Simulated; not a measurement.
## Sc5Si6Pd4, one structure, two calculations

Cell: a measured structure from the Crystallography Open Database (COD) whose atoms were relaxed with PBE, the cell held.

```cif
data_Sc5Si6Pd4
_symmetry_space_group_name_H-M 'Immm'
_symmetry_Int_Tables_number 71
_cell_length_a 3.9767
_cell_length_b 9.4598
_cell_length_c 13.1590
_cell_angle_alpha 90.000
_cell_angle_beta 90.000
_cell_angle_gamma 90.000
loop_
_atom_site_label
_atom_site_type_symbol
_atom_site_symmetry_multiplicity
_atom_site_Wyckoff_symbol
_atom_site_fract_x
_atom_site_fract_y
_atom_site_fract_z
Sc1 Sc 2 a 0.0000 0.0000 0.0000
Sc2 Sc 4 i 0.0000 0.0000 0.2722
Sc4 Sc 4 h 0.0000 0.1707 0.5000
Si6 Si 8 l 0.0000 0.3763 0.3541
Si10 Si 4 j 0.5000 0.0000 0.4112
Pd Pd 8 l 0.0000 0.2674 0.1684
```

One atom of each set is listed; the run and its k-mesh use a cell of 15 atoms with edges of 8.34, 8.34, 8.34 Å.

First run. Computed with an electronic-structure code: DFT, PBE, plane waves and PAW, scalar-relativistic, 420 eV cutoff, Γ-centred 9×9×9 k-points, Fermi–Dirac smearing 0.05 eV.

| site | V_zz (10²¹ V/m²) | η |
| --- | --- | --- |
| Sc1 | -1.70 | 0.87 |
| Sc2 | 0.17 | 0.97 |
| Sc4 | 1.65 | 0.04 |
| Si6 | 2.47 | 0.37 |
| Si10 | 1.38 | 0.37 |
| Pd | 5.35 | 0.48 |

Second run. The same atoms and settings, except that the functional is r2SCAN and the cutoff is 500 eV.

(1) What does the second run give?

Results:

(1) 

| site | V_zz | η | change of V_zz |
| --- | --- | --- | --- |
| Sc1 | -1.79 | 0.79 | -0.09 |
| Sc2 | 0.39 | 0.05 | +0.22 |
| Sc4 | 1.67 | 0.05 | +0.02 |
| Si6 | 2.44 | 0.37 | -0.03 |
| Si10 | 1.47 | 0.44 | +0.09 |
| Pd | 5.70 | 0.51 | +0.35 |

The largest change of V_zz is on Pd, from 5.35 to 5.70. In per cent, |V_zz| changes by -1 on Si, +7 on Pd (all sites that start above 2). Where |V_zz| stays above 0.1, η moves most on Sc2, from 0.97 to 0.05.

The run finds no gap above 0.1 eV (a metal, or nearly one), so the gradients can move by 10 % or more with the k-mesh. Without spin–orbit coupling (the program notes it for Pd) the gradients can shift by some per cent, and by up to a factor of two, as the program warns. With these PAW files V_zz is typically within 2 to 3 % of all-electron values, but misses above 10 % occur on Pd.

Timing: of two timed runs behind this (inputs of 15 atoms), the shorter took 16 min of wall time and the longer 18 min, on one thread of Arm Neoverse N1. Launch command: `dft run input.yaml --threads 1 --pin off --max-ram 3072MiB --backend cpu --events-out ev --progress --plain --runs-dir out`. The hosts were shared, so the times are rough. The program was a development build.
